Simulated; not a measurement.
Data:

Relaxed SiSe2 (SiS2 type, space group Ibam):

```xyz
6
Lattice="-3.1507 4.6508 2.9278 3.1507 -4.6508 2.9278 3.1507 4.6508 -2.9278" Properties=species:S:1:pos:R:3 pbc="T T T"
Se     1.8579     3.4575     2.9278
Se     1.2928    -1.1933     2.9278
Se     1.8579     5.8441     0.0000
Se     1.2928     1.1933     0.0000
Si     0.0000     0.0000     4.3917
Si     0.0000     0.0000     1.4639
```

In each cell atom 2 (Se, nearest neighbour Si at 2.289 Å; its periodic images, 5.86 Å or more away, move with it) moves by s·(-0.565, 0.521, -0.640) (towards the nearest neighbour), the rest being held.

Method: PBEsol (plane waves to 420 eV, PAW, scalar-relativistic). k mesh 6×6×6 (Γ-centred), Fermi-Dirac smearing 0.05 eV. E stands for the smeared free energy. SiSe2 was relaxed with its symmetry unable to fall. ΔE is measured from the undisplaced structure.

The scan covers s from -0.230 to 0.230 Å in 11 points.

Q: Is this a single well or a double well?

A: A single well with its minimum at or next to zero displacement.

Q: Is the energy the same for displacements of ±0.230 Å, and if not, which side lies higher?

A: Not even: the positive side lies higher at ±0.230 Å. With its periodic images moving along, the atom's site symmetry in this cell is m.

Q: What is the energy change at s = 0.230 Å?

A: 448 meV/cell.

Q: What force acts on the atom along the line at s = -0.230 Å?

A: 1.95 eV/Å.

Q: What is the force constant k = d²E/ds² of this move at s = 0?

A: 12.6 eV/Å².

(A displaced cell: forces are minus the slopes of the energy, force constants its curvatures, and phonons follow from these.)
